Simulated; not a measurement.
FeS₂ (marcasite type, space group Pnnm)

```
CELL_PARAMETERS angstrom
      4.43883     0.00000     0.00000
      0.00000     5.40951     0.00000
      0.00000     0.00000     3.38961
ATOMIC_POSITIONS crystal
  Fe 0.00000 0.00000 0.00000
  Fe 0.50000 0.50000 0.50000
  S  0.20628 0.37518 0.00000
  S  0.70628 0.12482 0.50000
  S  0.29372 0.87518 0.50000
  S  0.79372 0.62482 0.00000
```

Scan: atom 5 (S, nearest neighbour Fe at 2.227 Å; its periodic images, 3.4 Å or more away, move with it) is displaced along Cartesian [111], direction (0.577, 0.577, 0.577) in Cartesian axes, by s. The other atoms stay.

Level of theory: PBE (plane waves to 420 eV, PAW, scalar-relativistic). k mesh 6×5×8 (Γ-centred), Fermi-Dirac smearing 0.05 eV. The energy includes the smearing's −TS. FeS2 is run without spin polarisation. FeS2 was relaxed with its symmetry unable to fall. Relaxed FeS2 has the space group of a phase filed in the COD or a table of measured cells, and wasn't matched to it further. The zero of ΔE is the undisplaced structure.

```
s (Å)   ΔE (meV/cell)
------  -------------
-0.220          274.4
-0.176          176.7
-0.132       withheld
-0.088           44.7
-0.044           11.3
0.000             0.0
0.044            11.3
0.088            45.7
0.132           103.3
0.176           184.6
0.220           290.0
```

Q: Fit a polynomial form (powers 2, 3, 4) to the given rows and predict ΔE at s = -0.132.

A: Least squares on the 10 given rows: ΔE = (5835)·s² + (730.7)·s³ + (-86.96)·s⁴, in meV/cell with s in Å; root-mean-square residual 0.04 meV/cell. At -0.132 the fit gives 100.0 meV/cell; the calculation gives 100.0 meV/cell, the same to the digits shown. The quadratic term alone would give 101.7 meV/cell.

(For displaced atoms, the force is minus the slope of the energy, and its curvature is a force constant, which sets phonon frequencies.)
